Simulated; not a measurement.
NiSb2:
```
NiSb2
1.0
    6.40112     0.00000     0.00000
    0.00000     6.40112     0.00000
    0.00000     0.00000    26.00000
Ni Sb
2 4
Direct
  0.00000   0.00000   0.50000
  0.50000   0.50000   0.50000
  0.15094   0.65094   0.50000
  0.84906   0.34906   0.50000
  0.65094   0.84906   0.50000
  0.34906   0.15094   0.50000
```
Free-standing layer in the xy plane with vacuum along z and no interaction between images.

Relaxed with r²SCAN+D4. Special points in fractions of this cell's reciprocal vectors: M (0.500, 0.500, 0.000); Γ (0.000, 0.000, 0.000); X (0.000, 0.500, 0.000).

Problem. List the band energies nearest the Fermi level at these points for r²SCAN+D4 with spin–orbit coupling in a plane-wave PAW code.

Solution. In eV from the Fermi level; about four levels below and three above (degenerate sets whole), none deeper than 8.9 eV; points with the same levels are listed once.

```tsv
k	below	above
M	-0.03 -0.03 -0.03 -0.03	0.58 0.58 0.58 0.58
Γ	-0.96 -0.96 -0.07 -0.07	0.27 0.27 1.47 1.47
X	-0.70 -0.70 -0.70 -0.70	1.25 1.25 1.25 1.25
```

Space group P4/mbm (planar pentagonal (Cairo)-type). The layer was typed in or built on a layer type; whether it exists free-standing was not checked. It is flat by the symmetry kept. The cell was relaxed with r²SCAN+D4 under the symmetry of its start; its stability against distortions is not shown here. The run is not spin-polarised.

Potentials: the later of the program's two PAW sets.
